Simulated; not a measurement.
Values for one crystal, relaxed and computed with plane-wave PAW PBE; other levels are named.

| Item | Value |
|---|---|
| Volume per atom | 8.47 Å³ |
| Electronic character | metallic (no gap) |
| Formation energy from the elements (no fitted shifts) | 0.039 eV/atom |
| Bulk modulus (Birch–Murnaghan fit) | 70.0 GPa |
| Density of states at the Fermi level | 0.16 states/eV per atom (mean over ±0.08 eV) |
| Pressure derivative B′ | 4.4 |

Q: Which of these materials gives this?
(A) BeTe, rock salt
(B) SiC, P4_2/mmc (Si on 2c, C on 2e)
(C) AlP, P4_2/mmc (Al on 2c, P on 2e)
(D) LiC6, Cmmm (C on 4i, C on 4i, C on 4i, Li on 2c)

A: D, LiC6, Cmmm (C on 4i, C on 4i, C on 4i, Li on 2c)

The start of the workflow was typed in or built on a structure type; neither database checked (COD, Materials Project) lists it. Whether it is the stable phase at ambient conditions was not checked. Symmetry was held in the PBE relaxation; its stability against distortions is not shown here. The references are the lowest solids computed at this level, not always the standard phases.

Potentials: the later of the program's two PAW sets.
